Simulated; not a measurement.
Values for one crystal, relaxed and computed with PBEsol in a plane-wave PAW code; other levels are named.

Volume per atom: 19.21 Å³
Band gap: 2.09 eV (direct)
Hill bulk and shear moduli: 78.9 and 34.7 GPa
Bulk modulus (Birch–Murnaghan fit): 78.9 GPa
Largest static χ(2) component: 24 pm/V
Electronic dielectric constant ε∞ (DFPT): 6.09
Valence-band maximum: at Γ

Question: Which compound is it?
A. K2S, anti-fluorite
B. KCl, rock salt
C. ZnS, zinc blende
D. ZnF2, rutile

Answer: C, ZnS, zinc blende

Space group F-43m (zinc blende). The PBEsol relaxation kept the symmetry of its start.

Potentials: the later of the program's two PAW sets.
